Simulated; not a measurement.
Si:
```yaml
crystal:
  lattice:
    - [2.45692, 0.00000, 0.00000]
    - [-1.22846, 2.12775, 0.00000]
    - [0.00000, 0.00000, 26.00000]
  atoms:
    - { symbol: Si, position: [0.00000, 0.00000, 0.50000] }
```
Free-standing layer in the xy plane with vacuum along z and no interaction between images.

Relaxed with r²SCAN+D4.

Problem. Tabulate the total density of states from plane-wave PAW r²SCAN+D4.

Solution. States/eV per cell of 1 atom, means over 0.25 eV bins, energy of the bin centre from the Fermi level.

```csv
E (eV),total
-7.85,0.23
-7.60,0.23
-7.35,0.23
-7.10,0.24
-6.85,0.24
-6.60,0.25
-6.35,0.27
-6.10,0.33
-5.85,0.22
-5.60,0.17
-5.35,0.14
-5.10,0.12
-4.85,0.09
-4.60,0.22
-4.35,0.40
-4.10,0.45
-3.85,0.44
-3.60,0.45
-3.35,0.47
-3.10,0.53
-2.85,0.48
-2.60,0.46
-2.35,0.45
-2.10,0.44
-1.85,0.43
-1.60,0.42
-1.35,0.41
-1.10,0.44
-0.85,0.45
-0.60,0.49
-0.35,0.46
-0.10,0.39
0.15,0.49
0.40,0.48
0.65,0.44
0.90,0.47
1.15,0.50
1.40,0.49
1.65,0.47
1.90,0.47
2.15,0.49
2.40,0.52
2.65,0.54
2.90,0.72
3.15,0.74
3.40,0.67
3.65,0.67
3.90,0.68
4.15,0.82
4.40,0.60
```

Space group P6/mmm (flat triangular-type). The layer was typed in or built on a layer type; whether it exists free-standing was not checked. It is flat by the symmetry kept. Symmetry was held in the r²SCAN+D4 relaxation; whether a distortion lowers the energy is not shown.

Potentials: the later of the program's two PAW sets.
